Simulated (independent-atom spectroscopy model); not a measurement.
Ba₂LuCu₃O₆: photon attenuation

Material: Ba₂LuCu₃O₆, density 7.003 g/cm³ (from a cell in the Crystallography Open Database). Computed as the mass-weighted sum of elemental attenuation coefficients from the Elam tables.

| hν (keV) | μ/ρ (cm²/g) | half-value layer (mm) | photo (%) | coherent (%) | incoherent (%) |
| --- | --- | --- | --- | --- | --- |
| 17.48 | 48.36 | 0.0205 | 97.0 | 2.8 | 0.2 |
| 27 | 15.09 | 0.0656 | 94.2 | 5.1 | 0.7 |
| 40 | 12.71 | 0.0779 | 95.7 | 3.4 | 0.9 |
| 80 | 3.400 | 0.291 | 92.4 | 4.1 | 3.5 |
| 122.1 | 1.161 | 0.853 | 84.5 | 5.8 | 9.7 |
| 356 | 0.1457 | 6.79 | 35.6 | 6.4 | 58.0 |
| 499 | 0.1012 | 9.78 | 21.7 | 4.8 | 73.5 |
| 511 | 0.09908 | 9.99 | 20.9 | 4.7 | 74.4 |
| 553 | 0.09249 | 10.7 | 18.5 | 4.3 | 77.2 |
| 661.7 | 0.08019 | 12.3 | 14.0 | 3.5 | 82.5 |
